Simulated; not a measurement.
Relaxed-ion elastic tensor of LaNbN₃ (cubic perovskite, Pm-3m) in GPa (Voigt order), DFT-PBEsol with PAW potentials; density 6.78 g/cm³, 13.41 Å³ per atom.

|  | 1 | 2 | 3 | 4 | 5 | 6 |
|---|---|---|---|---|---|---|
| 1 | 415 | 106 | 106 | 0.0 | 0.0 | 0.0 |
| 2 | 106 | 415 | 106 | 0.0 | 0.0 | 0.0 |
| 3 | 106 | 106 | 415 | 0.0 | 0.0 | 0.0 |
| 4 | 0.0 | 0.0 | 0.0 | 72.5 | 0.0 | 0.0 |
| 5 | 0.0 | 0.0 | 0.0 | 0.0 | 72.5 | 0.0 |
| 6 | 0.0 | 0.0 | 0.0 | 0.0 | 0.0 | 72.5 |

Is the crystal mechanically stable?

Yes: the smallest eigenvalue of C is 72.5 GPa.

Work out the Voigt, Reuss and Hill averages.

K_V = 209, K_R = 209, K_H = 209; G_V = 105, G_R = 92.0, G_H = 98.5 GPa.

Give Young's modulus, Poisson's ratio, Pugh's ratio and the universal anisotropy index.

E = 9KG/(3K + G) = 255 GPa; ν = 0.30; K/G = 2.12 (ductile by the Pugh limit of 1.75); A_U = 5G_V/G_R + K_V/K_R − 6 = 0.72.

Estimate the sound speeds and the Debye temperature.

v_l = √((K + 4G/3)/ρ) = 7090 m/s, v_t = √(G/ρ) = 3810 m/s, mean 4260 m/s; Θ = (h/k)(3n/4πV)^(1/3) v_m = 533 K.

Give the Zener ratio and Young's modulus along [100], [110] and [111].

A = 2C44/(C11 − C12) = 0.47; 1/E = S11 − 2(S11 − S12 − S44/2)Γ with Γ = 0, 1/4, 1/3 gives 371, 221, 195 GPa.

The start of the workflow was typed in or built on a structure type; neither database checked (COD, Materials Project) lists it. Whether it is the stable phase at ambient conditions was not checked. The cell was relaxed with PBEsol under the symmetry of its start. At this level the phase is dynamically unstable (imaginary phonons). The workflow began spin-polarised and lost its moments. As this level gives no gap, shear constants depend on the k-mesh and smearing (Fermi–Dirac, 0.1 eV here). Spin–orbit coupling is left out wherever it is not named.

Potentials: the earlier of the program's two PAW sets. The files were generated under PBE; for other functionals the program regenerates the frozen cores, and for LDA and PBEsol the local potential too.
